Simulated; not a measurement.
TaSnS (P4/nmm), relaxed with PBE (plane waves, PAW): a = 3.882 Å, b = 3.882 Å, c = 7.709 Å, α = 90.00°, β = 90.00°, γ = 90.00°.

| Item | Result |
|---|---|
| ΔH_f (eV/atom) | 0.04 |
| B₀ by P(V) fit (GPa) | 112 |

### Question
The same phase is relaxed and computed with PBEsol in the same code. What are the cell and these values now?

### Answer
a = 3.8183 Å, b = 3.8183 Å, c = 7.6350 Å, α = 90.00°, β = 90.00°, γ = 90.00°.

- ΔH_f (eV/atom) = -0.06
- B₀ by P(V) fit (GPa) = 128

Typed or built starts, not in the databases checked: TaSnS, P4/nmm (Ta on 2c, Sn on 2a, S on 2c). Unstable at this level: TaSnS, P4/nmm (Ta on 2c, Sn on 2a, S on 2c) with PBEsol. All cells were relaxed under the symmetry of their starts (and spin orders); stability against distortions was not tested throughout. Named crystals with no word on spin ran without spin polarisation. Scalar-relativistic: spin–orbit coupling is off unless named, which matters more the heavier the elements.

Potentials: the earlier of the program's two PAW sets. The files were generated under PBE; for other functionals the program regenerates the frozen cores, and for LDA and PBEsol the local potential too.

The program is a plane-wave DFT code.

Formation energies count from the lowest solids of the elements computed at the same level, not from gases.
